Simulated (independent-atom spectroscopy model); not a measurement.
Nb₂Te₃: electron backscattering and penetration

Material: Nb₂Te₃, density 7.513 g/cm³ (from a DFT-relaxed cell). Monte Carlo simulation with 6000 electron tracks, free-atom Dirac elastic cross sections and the Joy-Luo stopping power; no straggling, secondaries or channelling.

Beam tilt 0° from the normal.

| beam (keV) | backscatter coefficient | mean exit energy / beam energy | depth holding 99 % of tracks (nm) | median deposition depth (nm) | radius holding 90 % of exits (nm) |
| --- | --- | --- | --- | --- | --- |
| 3 | 0.38 | 0.72 | 72 | 21 | 35 |
| 10 | 0.39 | 0.73 | 430 | 130 | 230 |
| 25 | 0.40 | 0.73 | 1800 | 550 | 980 |

Run: 1.4 s of CPU time on 1 thread of Intel(R) Xeon(R) Processor @ 2.60GHz (shared host), peak memory 0.87 GiB.
